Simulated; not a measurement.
Formation energies at 0 K from LDA in a plane-wave PAW code, against the elements in the same set-up, with no fitted corrections:

```
phase                       ΔH_f (eV/atom)
--------------------------  --------------
Cu3Au, Cu3Au type                   -0.041
CuAu3, Cu3Au type                   -0.019
CuAu, L1₀ or tetragonal B2          -0.052
```

### Question
Is CuAu, L1₀ or tetragonal B2 stable against these phases and the elements?

### Answer
The lowest competing mixture is 0.50 CuAu3 + 0.50 Cu3Au (fractions of atoms) at -0.030 eV/atom, so it lies 21 meV/atom below it and is stable within this set. The full set behind this holds at least three quarters of the ordered compounds of these elements in the selection from the Crystallography Open Database that was checked; others could change the result.

Standing as an ambient phase not checked: CuAu3, Cu3Au type. All cells were relaxed under the symmetry of their starts (and spin orders); stability against distortions was not tested throughout. Rows with no word on spin ran without spin polarisation. Scalar-relativistic: spin–orbit coupling is off unless named, which matters more the heavier the elements.

Potentials: the later of the program's two PAW sets.

Formation energies count from the lowest solids of the elements computed at the same level, not from gases.
